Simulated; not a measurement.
Data:

GaN:
```cif
data_Ga4N4
_chemical_formula_sum 'N4 Ga4'
_space_group_name_H-M_alt 'Fm-3m'
_space_group_IT_number 225
_space_group_name_Hall '-F 4 2 3'
_cell_length_a 4.26807
_cell_length_b 4.26807
_cell_length_c 4.26807
_cell_angle_alpha 90.000
_cell_angle_beta 90.000
_cell_angle_gamma 90.000
loop_
_atom_site_label
_atom_site_type_symbol
_atom_site_symmetry_multiplicity
_atom_site_Wyckoff_symbol
_atom_site_fract_x
_atom_site_fract_y
_atom_site_fract_z
_atom_site_occupancy
N1 N 4 a 0.00000 0.00000 0.00000 1
Ga1 Ga 4 b 0.50000 0.50000 0.50000 1
```
(The calculation used a cell of 2 atoms; values per cell refer to that cell.)

This is the PBE-relaxed structure.

All from plane-wave PAW PBE, unless another level is named. Estimate the static dielectric constant ε0 (ions relaxed, cell fixed).

73.6.

Predict the Bader charges.

N -1.64, Ga +1.64 e.

Next, the Born charges (a third of the trace)?

N -3.64, Ga +3.64 e.

This is a known high-pressure phase of the composition, computed here at zero pressure and temperature. The cell was relaxed with PBE under the symmetry of its start; phonons on a q-mesh show no instability. Scalar-relativistic: spin–orbit coupling is off unless named, which matters more the heavier the elements.

Potentials: the later of the program's two PAW sets.
